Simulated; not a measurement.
A starting guess for GaMo3N:

```
CELL_PARAMETERS angstrom
      3.91210     0.00000     0.00000
      0.00000     3.91210     0.00000
      0.00000     0.00000     3.91210
ATOMIC_POSITIONS crystal
  Ga 0.00000 0.00000 0.00000
  Mo 0.00000 0.50000 0.50000
  Mo 0.50000 0.00000 0.50000
  Mo 0.50000 0.50000 0.00000
  N  0.50000 0.50000 0.50000
```

Spin-polarised; directions of the starting spins, atom by atom: 0 ↑ ↑ ↑ 0.

Question: What pressure does r²SCAN (plane waves, PAW) find here?

Answer: 44.6 GPa.

Question: Cell and atoms are relaxed under the start's symmetry. What changes?

Answer: The volume grows by 13.8 % and the energy changes by -205 meV/atom; space group Pm-3m. Structure at the end of this first relaxation, on a coarse k-mesh:
```
CELL_PARAMETERS angstrom
      4.08436     0.00000     0.00000
      0.00000     4.08436     0.00000
      0.00000     0.00000     4.08436
ATOMIC_POSITIONS crystal
  Ga 0.00000 0.00000 0.00000
  Mo 0.00000 0.50000 0.50000
  Mo 0.50000 0.00000 0.50000
  Mo 0.50000 0.50000 0.00000
  N  0.50000 0.50000 0.50000
```

The start of the workflow was typed in or built on a structure type; neither database checked (COD, Materials Project) lists it. Its standing as an ambient phase is unchecked. Symmetry was held in the r²SCAN relaxation; whether a distortion lowers the energy is not shown. The workflow began spin-polarised and lost its moments.

Potentials: the later of the program's two PAW sets.
